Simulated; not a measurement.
Task: Monolayer Te (α-tellurene (1T)-type, P-3m1 in the vacuum cell, 3 atoms) is relaxed with r²SCAN+D4 in a plane-wave PAW code. What in-plane lattice and thickness result?

Result: a = 4.194 Å; 3.62 Å between the outermost nuclei.

Band gap: 0.86 eV (indirect). Conduction-band minimum: at Γ. Electron affinity (Kohn–Sham): 4.35 eV. Electron effective mass, in the valley at Γ: 0.11 mₑ. Hole effective mass, in the valley on the K–Γ line, 71 % of the way from K: 0.61 along x (a lattice vector), 0.47 along y (mₑ); x and y are not the principal axes of this valley, whose lightest and heaviest masses lie further apart. Electron effective mass with spin–orbit coupling, in the valley at Γ: 0.12 mₑ. Gap with spin–orbit coupling: 0.52 eV. HSE06 gap on the r²SCAN+D4 cell: 1.05 eV. HSE06 ionisation potential: 5.34 eV.

The layer was typed in or built on a layer type; whether it exists free-standing was not checked. Symmetry was held in the r²SCAN+D4 relaxation; its stability against distortions is not shown here. Spin–orbit coupling is left out wherever it is not named.

Potentials: the later of the program's two PAW sets.
